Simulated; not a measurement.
Method: PBE, scalar-relativistic; no spin polarisation; PAW, 600 eV, 10×10×10 k-mesh, Gaussian smearing of 0.05 eV; PAW files: the program's generated set soft_2.

A compound XS has these computed properties.

```yaml
Space_group: Fm-3m (No. 225)
Conventional_cell: a = 6.091 Å, b = 6.091 Å, c = 6.091 Å, α = 90.00°, β = 90.00°, γ = 90.00°
Volume: 28.25 Å³/atom
Band_gap: zero (metallic)
Density_of_states_at_the_Fermi_level: 0.60 states/(eV·atom)
Bader_charges: X 1.61; S -1.61 e
f_electrons_orthogonalised_atomic_orbitals: X 0.50
Formation_energy_from_the_elements_0_K_uncorrected: -2.02 eV/atom
Bulk_modulus_Birch–Murnaghan: 74 GPa
Pressure_derivative_B0′: 4.8
```

Sites: X on 4b, S on 4a.

**Question.** Which element is X?
A. Fr
B. Ac
C. Th
D. Pa

**Answer.** B. X is Ac, so the compound is AcS.

The start was a prototype's sites filled with these elements, not a measured cell.

These numbers lack spin–orbit coupling. The cell is a metal with an odd number of electrons, and spin polarisation wasn't tried.

Time and hardware: 8 of the runs behind this (PBE single point; inputs of 2 atoms) took 2.8 to 16 s of wall time each (median 3.1 s), on 2 threads of Arm Neoverse V1. The hosts were shared with other jobs. The program was a development build.
